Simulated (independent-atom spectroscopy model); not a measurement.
## EuCuAs: electron backscattering and penetration

Material: EuCuAs, density 7.581 g/cm³ (from a DFT-relaxed cell). Monte Carlo simulation with 6000 electron tracks, free-atom Dirac elastic cross sections and the Joy-Luo stopping power; no straggling, secondaries or channelling.

Beam tilt 0° from the normal.

```csv
beam (keV),backscatter coefficient,mean exit energy / beam energy,depth holding 99 % of tracks (nm),median deposition depth (nm),radius holding 90 % of exits (nm)
3,0.37,0.71,71,20,33
20,0.40,0.74,1200,370,670
25,0.39,0.73,1800,540,970
```

Run: 1.4 s of CPU time on 1 thread of Intel(R) Xeon(R) Processor @ 2.60GHz (shared host), peak memory 0.87 GiB.
